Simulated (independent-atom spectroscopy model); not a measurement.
Simulated ion backscattering from a thin film (Rutherford cross sections with L'Ecuyer screening, mean atomic weights, no energy loss or resonances); ideal resolution, and atoms about as light as the ion give no peak. Conditions: 2 MeV ⁷Li ions, scattering angle 170°.

Problem. Every element of the compound shows at least one peak. Which elements are present, and in what ratio?

```
energy (keV)  relative intensity
         309                29.9
         991               100.0
        1154                90.2
```

In this model the signal per atom, relative to the largest, is 0.0828 for the peak at 309, 0.739 for the peak at 991, 1.00 for the peak at 1154.

Solution. Ca₃V₂O₈. Assignments: 309 O, 991 Ca, 1154 V. Intensity over signal per atom gives O 29.9/0.0828 ≈ 360, Ca 100.0/0.739 ≈ 140, V 90.2/1.00 ≈ 90, in the ratio 8 : 3 : 2.
